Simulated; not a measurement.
An unnamed-code run. Input:

Unnamed-code input:
```yaml
crystal:
  lattice:
    - [2.8319067744, 0.0, 0.0]
    - [-1.4159533872, 2.4525032077, 0.0]
    - [0.0, 0.0, 5.1914651356]
  atoms:
    - { symbol: Nb, position: [0.3333333333, 0.6666666667, 0.25] }
    - { symbol: Nb, position: [0.6666666667, 0.3333333333, 0.75] }
kpoints:
  mp_grid: { grid: [29, 29, 14] }
hamiltonian:
  xc: pbesol
  pseudopotentials: { paw: { folder: ./paw }, kind: paw }
scf:
  occupations: { method: fermi_dirac, width: 0.1 }
elastic: { mode: relaxed_ion, stencil: two_point, amplitude: 0.005, f_tol: 0.0005 }
```

Output (shortened):

```
Pseudopotentials: kind: paw
Pseudopotential: Nb, paw, valence charge 13
Functional definition: PBEsol
Crystal: 2 atoms, lattice volume = 36.056 Å³
Basis set: ecut = 420 eV, 701 PW (Γ), exchange–correlation on 40×40×72 points (8 copies of the dense FFT grid, shifted against one another)
Bands: 17, of which v1, the nominal top of the filled ones, is band 13 counted from 1 (12 counted from 0)
Symmetry: 24 space group operations
Space group: P63/mmc (ITA 194), of the structure as read, at distance tolerance 3.3e-5 Å
k-points: 680 of 11774
PAW frozen core: Nb, regenerated for the run's functional, and the local potential with it
Initial density: superposition of atomic densities (chi_scale 0.1, normalization cell)
Initial wavefunctions: pseudopotential atomic-orbital guess
Eigensolver: davidson
Functional: x = pbesol(κ = 0.804, μ = 0.12345679012345678), c = pbesol(β = 0.046)
all-band conjugate gradients solve this SCF's bands
the search or the solves at the SCF's close seem to have found levels that the self-consistency loop had missed (the run counts 2) …
SCF 1 converged in 10 iterations: F = -8990.388291 eV  dr2 = 1.43e-14
Crystal: 2 atoms, lattice volume = 35.876 Å³
Symmetry: 8 space group operations
k-points: 1800 of 11774
Initial density: handed on by an earlier stage of this run
Initial wavefunctions: pseudopotential atomic-orbital guess (no wavefunctions were taken with the density)
SCF 2 converged in 9 iterations: F = -8990.387601 eV  dr2 = 6.27e-15
relax step   1: F+E_penalty+E_count = -8990.38760052 eV  Δ(F+E_penalty+E_count) = +0.000e0 eV  max|allowed force component| = 1.865e-2 eV/Å  Δτ_max = 0.0000 Å  (9 SCF iters, accepted)
density extrapolation: transplant  |δρ|_rms = 5.765e-2 e/Å³  SAD shift = 4.713e-2 e/Å³
Crystal: 2 atoms, lattice volume = 35.876 Å³
Initial wavefunctions: those handed on with the density
SCF 3 converged in 8 iterations: F = -8990.389319 eV  dr2 = 3.16e-14
relax step   2: F+E_penalty+E_count = -8990.38931885 eV  Δ(F+E_penalty+E_count) = -1.718e-3 eV  max|allowed force component| = 5.036e-2 eV/Å  Δτ_max = 0.0239 Å  (8 SCF iters, accepted)
density extrapolation: transplant  |δρ|_rms = 5.767e-2 e/Å³  SAD shift = 1.214e-1 e/Å³
Crystal: 2 atoms, lattice volume = 35.876 Å³
SCF 4 converged in 9 iterations: F = -8990.396712 eV  dr2 = 8.96e-15
relax step   3: F+E_penalty+E_count = -8990.39671188 eV  Δ(F+E_penalty+E_count) = -7.393e-3 eV  max|allowed force component| = 5.093e-2 eV/Å  Δτ_max = 0.0616 Å  (9 SCF iters, accepted)
density extrapolation: transplant  |δρ|_rms = 5.783e-2 e/Å³  SAD shift = 3.787e-1 e/Å³
Crystal: 2 atoms, lattice volume = 35.876 Å³
SCF 5 converged in 9 iterations: F = -8990.354049 eV  dr2 = 8.26e-14
relax step   4: F+E_penalty+E_count = -8990.35404910 eV  Δ(F+E_penalty+E_count) = +4.266e-2 eV  max|allowed force component| = 3.001e-1 eV/Å  Δτ_max = 0.1950 Å  (9 SCF iters, rejected (line search))
density extrapolation: transplant  |δρ|_rms = 5.810e-2 e/Å³  SAD shift = 3.252e-1 e/Å³
Crystal: 2 atoms, lattice volume = 35.876 Å³
SCF 6 converged in 9 iterations: F = -8990.398735 eV  dr2 = 1.83e-14
relax step   5: F+E_penalty+E_count = -8990.39873534 eV  Δ(F+E_penalty+E_count) = -2.023e-3 eV  max|allowed force component| = 1.782e-2 eV/Å  Δτ_max = 0.0283 Å  (9 SCF iters, accepted)
density extrapolation: transplant  |δρ|_rms = 5.792e-2 e/Å³  SAD shift = 3.004e-2 e/Å³
Crystal: 2 atoms, lattice volume = 35.876 Å³
SCF 7 converged in 8 iterations: F = -8990.398925 eV  dr2 = 2.02e-14
relax step   6: F+E_penalty+E_count = -8990.39892509 eV  Δ(F+E_penalty+E_count) = -1.897e-4 eV  max|allowed force component| = 5.891e-3 eV/Å  Δτ_max = 0.0152 Å  (8 SCF iters, accepted)
density extrapolation: transplant  |δρ|_rms = 5.798e-2 e/Å³  SAD shift = 8.866e-3 e/Å³
Crystal: 2 atoms, lattice volume = 35.876 Å³
SCF 8 converged in 7 iterations: F = -8990.398945 eV  dr2 = 6.14e-14
relax step   7: F+E_penalty+E_count = -8990.39894492 eV  Δ(F+E_penalty+E_count) = -1.983e-5 eV  max|allowed force component| = 1.435e-3 eV/Å  Δτ_max = 0.0045 Å  (7 SCF iters, accepted)
density extrapolation: transplant  |δρ|_rms = 5.796e-2 e/Å³  SAD shift = 1.737e-3 e/Å³
Crystal: 2 atoms, lattice volume = 35.876 Å³
SCF 9 converged in 7 iterations: F = -8990.398946 eV  dr2 = 2.45e-15
relax step   8: F+E_penalty+E_count = -8990.39894620 eV  Δ(F+E_penalty+E_count) = -1.282e-6 eV  max|allowed force component| = 1.975e-5 eV/Å  Δτ_max = 0.0009 Å  (7 SCF iters, accepted)
Crystal: 2 atoms, lattice volume = 35.876 Å³
SCF 10 converged in 9 iterations: F = -8990.398946 eV  dr2 = 6.11e-16
Crystal: 2 atoms, lattice volume = 36.236 Å³
Basis set: ecut = 420 eV, 709 PW (Γ), exchange–correlation on 40×40×72 points (8 copies of the dense FFT grid, shifted against one another)
SCF 11 converged in 9 iterations: F = -8990.388087 eV  dr2 = 3.06e-15
relax step   1: F+E_penalty+E_count = -8990.38808704 eV  Δ(F+E_penalty+E_count) = +0.000e0 eV  max|allowed force component| = 1.874e-2 eV/Å  Δτ_max = 0.0000 Å  (9 SCF iters, accepted)
density extrapolation: transplant  |δρ|_rms = 5.752e-2 e/Å³  SAD shift = 4.802e-2 e/Å³
Crystal: 2 atoms, lattice volume = 36.236 Å³
SCF 12 converged in 8 iterations: F = -8990.390233 eV  dr2 = 3.81e-14
relax step   2: F+E_penalty+E_count = -8990.39023298 eV  Δ(F+E_penalty+E_count) = -2.146e-3 eV  max|allowed force component| = 7.110e-2 eV/Å  Δτ_max = 0.0245 Å  (8 SCF iters, accepted)
density extrapolation: transplant  |δρ|_rms = 5.754e-2 e/Å³  SAD shift = 1.903e-1 e/Å³
Crystal: 2 atoms, lattice volume = 36.236 Å³
SCF 13 converged in 9 iterations: F = -8990.429910 eV  dr2 = 3.16e-14
relax step   3: F+E_penalty+E_count = -8990.42991003 eV  Δ(F+E_penalty+E_count) = -3.968e-2 eV  max|allowed force component| = 3.276e-1 eV/Å  Δτ_max = 0.0973 Å  (9 SCF iters, accepted)
density extrapolation: transplant  |δρ|_rms = 5.791e-2 e/Å³  SAD shift = 3.859e-1 e/Å³
Crystal: 2 atoms, lattice volume = 36.236 Å³
SCF 14 converged in 9 iterations: F = -8990.578102 eV  dr2 = 5.56e-14
relax step   4: F+E_penalty+E_count = -8990.57810207 eV  Δ(F+E_penalty+E_count) = -1.482e-1 eV  max|allowed force component| = 2.588e-1 eV/Å  Δτ_max = 0.2000 Å  (9 SCF iters, accepted)
density extrapolation: transplant  |δρ|_rms = 5.838e-2 e/Å³  SAD shift = 3.764e-1 e/Å³
Crystal: 2 atoms, lattice volume = 36.236 Å³
SCF 15 converged in 9 iterations: F = -8990.566130 eV  dr2 = 5.60e-14
relax step   5: F+E_penalty+E_count = -8990.56613006 eV  Δ(F+E_penalty+E_count) = +1.197e-2 eV  max|allowed force component| = 3.072e-1 eV/Å  Δτ_max = 0.1950 Å  (9 SCF iters, rejected (line search))
density extrapolation: transplant  |δρ|_rms = 5.835e-2 e/Å³  SAD shift = 2.110e-1 e/Å³
Crystal: 2 atoms, lattice volume = 36.236 Å³
SCF 16 converged in 9 iterations: F = -8990.601589 eV  dr2 = 3.18e-14
relax step   6: F+E_penalty+E_count = -8990.60158855 eV  Δ(F+E_penalty+E_count) = -2.349e-2 eV  max|allowed force component| = 1.360e-4 eV/Å  Δτ_max = 0.0869 Å  (9 SCF iters, accepted)
Crystal: 2 atoms, lattice volume = 36.236 Å³
SCF 17 converged in 8 iterations: F = -8990.601589 eV  dr2 = 4.37e-16
density extrapolation: transplant  |δρ|_rms = 5.759e-2 e/Å³  SAD shift = 6.177e-3 e/Å³
Crystal: 2 atoms, lattice volume = 35.876 Å³
SCF 18 converged in 8 iterations: F = -8990.387290 eV  dr2 = 1.76e-15
density extrapolation: first-order (α = -2.000)  |δρ|_rms = 5.759e-2 e/Å³  SAD shift = 6.128e-3 e/Å³
Crystal: 2 atoms, lattice volume = 36.236 Å³
SCF 19 converged in 6 iterations: F = -8990.387798 eV  dr2 = 3.12e-15
Crystal: 2 atoms, lattice volume = 36.056 Å³
Symmetry: 4 space group operations
k-points: 3060 of 11774
SCF 20 converged in 8 iterations: F = -8990.388434 eV  dr2 = 2.14e-14
relax step   1: F+E_penalty+E_count = -8990.38843400 eV  Δ(F+E_penalty+E_count) = +0.000e0 eV  max|allowed force component| = 1.639e-4 eV/Å  Δτ_max = 0.0000 Å  (8 SCF iters, accepted)
Crystal: 2 atoms, lattice volume = 36.056 Å³
SCF 21 converged in 8 iterations: F = -8990.388434 eV  dr2 = 8.65e-16
Crystal: 2 atoms, lattice volume = 36.056 Å³
SCF 22 converged in 8 iterations: F = -8990.388434 eV  dr2 = 2.20e-14
relax step   1: F+E_penalty+E_count = -8990.38843400 eV  Δ(F+E_penalty+E_count) = +0.000e0 eV  max|allowed force component| = 1.639e-4 eV/Å  Δτ_max = 0.0000 Å  (8 SCF iters, accepted)
Crystal: 2 atoms, lattice volume = 36.056 Å³
SCF 23 converged in 8 iterations: F = -8990.388434 eV  dr2 = 8.53e-16
1 of the elastic batch's strained cells closed on another state than the unstrained crystal's, so that the constants are between two states. The farthest is the member of strain η1, δ = +5.0e-3: the two states' filled orbitals part by 0.735, averaged over the …
WARN: C11 and the rest of its column (C11 to C61, from strain 11), every constant that the crystal's symmetry builds from them, which can be the whole tensor …
SCF converged after 10 iterations
Free energy (F): -8990.388291 eV
Harris-Foulkes:  -8990.388291 eV  (|F-HF|=3.64e-12)
Internal energy: -8990.299383 eV  (E = F + TS)
E sigma→0 (E₀):  -8990.343837 eV
Entropy (-TS):   -0.088908 eV (-44.454 meV/atom)
Fermi energy:    18.005468 eV
--- Per-component energies (eV) ---
  E_band       = -136.362554
  E_kinetic    = 747.983047
  E_local      = -1310.459420  (includes V_loc(G=0)·N_el)
  E_nonlocal   = 193.838270
  E_hartree    = 435.617168
  E_xc         = -329.637089
  E_vxc        = -400.673218  (∫ρ·V_xc dr)
  E_paw        = -6053.144881  (= ΣΔE_a)
  E_vpaw       = -238.285643  (= ΣTr[D̂ρ^β])
  E_aug_tail   = 0.000076  (compensation charges beyond the density's cutoff)
  E_ewald      = -2674.873973
  E_core_change = 0.377419  (= ΣΔE_core)
  E_smearing   = -0.088908  (= −TS)
  E_closure    = 0.000000  (closes the sum)
  Σ components = -8990.388291   (vs F -8990.388291, Δ=0.00e0)
--- Forces (eV/Å), atoms counted from 1 ---
  atom   1  Nb     0.00000000     0.00000000     0.00000000
  atom   2  Nb     0.00000000     0.00000000     0.00000000
  max |Σ_I F_I| component: 2.31e-18 eV/Å
--- Stress (GPa, compression-positive) ---
        0.213306       0.000000       0.000000
        0.000000       0.213306       0.000000
        0.000000       0.000000       0.220812
  P = ⅓ Tr σ = 0.2158 GPa (2.158 kbar)
  The stress holds the Pulay correction. Without it, at fixed plane waves, as pw.x and ABINIT print it: P = 0.2024 GPa
  The stress includes an estimate of the error left by incomplete SCF convergence (largest component  0.0000 GPa; it does not cover the PAW one-centre terms).
--- Band table (eV; the first three rows and the last of 680) ---
  k-point 0: bands = ["-36.5877", "-36.4448", "-13.1594", "-12.1243", "-11.8725", "-11.8725", "-11.7819", "-11.7819", "11.7255", "14.0100", "16.9328", "18.3125", "18.3125", "18.5160", "18.7701", "18.7701", "20.6864"]
  k-point 1: bands = ["-36.5859", "-36.4466", "-13.1472", "-12.1381", "-11.8714", "-11.8714", "-11.7830", "-11.7830", "11.7683", "14.0088", "16.9169", "18.3087", "18.3087", "18.4237", "18.7561", "18.7561", "20.7208"]
  k-point 2: bands = ["-36.5807", "-36.4520", "-13.1110", "-12.1788", "-11.8681", "-11.8681", "-11.7864", "-11.7864", "11.8944", "14.0016", "16.8718", "18.1710", "18.2997", "18.2997", "18.7161", "18.7161", "20.8199"]
  k-point 679: bands = ["-36.2485", "-36.2485", "-12.9788", "-12.9788", "-12.8258", "-12.8258", "-12.2653", "-12.2653", "15.7064", "15.7064", "16.2399", "16.2399", "17.6240", "17.6240", "19.1842", "19.1842", "22.4587"]
  band table: 17 of 17 bands, residual norms ≤ 1.0e-3 eV
--- Elastic constants: 3 strain directions × 2 members + reference (group order 24) ---
  dense FFT box of the reference and of every strained cell: 20×20×36
  strains applied: 11, 33, 23; error gains …
  C = ∂σ_k/∂η_j (tension-positive GPa; Voigt order 11 22 33 23 13 12):
     -1252.460   1070.558    112.578      0.000      0.000      0.000
      1070.558  -1252.460    112.578      0.000      0.000      0.000
       983.772    983.772    265.557      0.000      0.000      0.000
         0.000      0.000      0.000    -50.962      0.000      0.000
         0.000      0.000      0.000      0.000    -50.962      0.000
         0.000      0.000      0.000      0.000      0.000  -1161.509
  reference stress σ⁰ (GPa):     -0.213     -0.213     -0.221      0.000      0.000      0.000
  moduli (Voigt/Reuss/Hill, GPa): K = 232.72/352.21/292.46   G = -546.44/-115.96/-331.20   E = -1596.10   ν = 1.410
  mechanically stable: NO (min eigenvalue of sym C = -2323.02 GPa)
  harmonic check of the ions' relaxations: strain 11: 1 of 1 pair far from harmonic (see the warning)
  the stresses are not corrected for the forces that the relaxations left standing (`elastic.f_tol`)
  strain η (Voigt 11):  stress-route row diagonal C_11 = -1252.46 GPa, energy-path curvature d²(F+E_count+ΔE)/dδ²/Ω₀ = -39806.02 GPa
         δ    σ_11 (GPa)             F (eV)   n_scf  n_hpsi   n_pw
    -5.000e-3       1.4543       -8990.3989462       9  514877    726   relax 8 steps, max|allowed force component| 1.97e-5 eV/Å
     5.000e-3     -11.0703       -8990.6015886       8  481387    726   relax 6 steps, max|allowed force component| 1.36e-4 eV/Å
  strain η (Voigt 33):  stress-route row diagonal C_33 = 265.56 GPa, energy-path curvature d²(F+E_count+ΔE)/dδ²/Ω₀ = 265.56 GPa
         δ    σ_33 (GPa)             F (eV)   n_scf  n_hpsi   n_pw
    -5.000e-3      -1.5632       -8990.3872897       8  214902    726   relax 0 steps, max|allowed force component| 2.31e-18 eV/Å
     5.000e-3       1.0924       -8990.3877975       6  194133    732   relax 0 steps, max|allowed force component| 2.92e-17 eV/Å
  strain η (Voigt 23):  stress-route row diagonal C_44 = -50.96 GPa, energy-path curvature d²(F+E_count+ΔE)/dδ²/Ω₀ = -50.88 GPa
         δ    σ_23 (GPa)             F (eV)   n_scf  n_hpsi   n_pw
    -5.000e-3       0.2548       -8990.3884340       8  824949    726   relax 1 steps, max|allowed force component| 1.64e-4 eV/Å
     5.000e-3      -0.2548       -8990.3884340       8  824888    726   relax 1 steps, max|allowed force component| 1.64e-4 eV/Å
```

Cost: very roughly 50 core-minutes on shared cores.

Space group P6_3/mmc (hcp (Mg type)). The start of the workflow was typed in or built on a structure type; the Crystallography Open Database copy checked does not list it. It is not the phase usual at ambient conditions (space group No. 229). Symmetry was held in the PBEsol relaxation; whether a distortion lowers the energy is not shown. The run is not spin-polarised. Axis ratios of metals converge slowly with the k-mesh, so a and c are less sure than the volume. Scalar-relativistic: spin–orbit coupling is off unless named, which matters more the heavier the elements.

Potentials: the earlier of the program's two PAW sets. The files were generated under PBE; for other functionals the program regenerates the frozen cores, and for LDA and PBEsol the local potential too.

The unnamed code is a plane-wave DFT program.
